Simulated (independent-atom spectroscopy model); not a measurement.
TlCo₂Se₂: photoelectron survey

Material: TlCo₂Se₂, density 8.083 g/cm³ (from a cell in the Crystallography Open Database). Simulated without chemical shifts from Dirac-Slater cross sections, dipole angular factors and TPP-2M paths; analyser transmission is flat. The TPP-2M gap parameter is set to 0, which shortens the paths if the solid is an insulator. Listed are full shells bound by more than 14 eV, with kinetic energy above 150 eV and area above 1 % of the strongest (a doublet is listed only if both partners pass the cuts on binding and kinetic energy, and then whole if its stronger partner passes 1 %); Auger lines and the 2s levels of N, O and F are left out, and shallow levels are bands in real solids.

Input settings:

```yaml
task: "xps"
elements: ["Tl", "Co", "Se"]
counts: [1, 2, 2]
density: 8.083   # g/cm^3
photon_energy: 1486.7   # eV
source_analyser_angle: 54.7   # deg
valence_electrons: 33
tpp_gap_parameter: 0.0   # eV
```

Conditions: photon energy 1486.7 eV, 54.7° between source and analyser.

```
binding energy (eV)  assignment  relative intensity
               54.6    Se 3d5/2                18.6
               55.5    Se 3d3/2                12.8
               58.9    Co 3p3/2                17.4
               59.9    Co 3p1/2                 9.0
               73.5    Tl 5p3/2                 8.5
               94.6    Tl 5p1/2                 3.4
              101.0       Co 3s                11.0
              117.8    Tl 4f7/2                76.8
              122.2    Tl 4f5/2                60.2
              136.0       Tl 5s                 3.4
              160.7    Se 3p3/2                38.9
              166.5    Se 3p1/2                20.1
              229.6       Se 3s                18.0
              385.0    Tl 4d5/2                71.5
              405.7    Tl 4d3/2                48.1
              609.5    Tl 4p3/2                30.0
              720.5    Tl 4p1/2                 9.3
              778.1    Co 2p3/2               100.0
              793.2    Co 2p1/2                51.0
              846.2       Tl 4s                 7.6
              925.1       Co 2s                34.1
```
